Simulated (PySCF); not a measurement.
## C4H10O (SMILES CCCCO): values from several kinds of calculation

| quantity | value | level | conditions |
|---|---|---|---|
| highest occupied level | -7.54 eV | B3LYP/def2-TZVP, PySCF | [1] |
| highest occupied level | -6.09 eV | PBE/def2-TZVP, PySCF | [2] |
| highest occupied level | -10.29 eV | ωB97X/def2-TZVP, PySCF | [2] |
| orbital gap | 8.28 eV | B3LYP/def2-TZVP, PySCF | [1] |
| orbital gap | 6.36 eV | PBE/def2-TZVP, PySCF | [2] |
| orbital gap | 13.49 eV | ωB97X/def2-TZVP, PySCF | [2] |

[1] gas phase, geometry B3LYP-D3(BJ)/def2-SVP. [2] gas phase, geometry PBE0-D3(BJ)/def2-SVP.

Read each number with its level of theory.
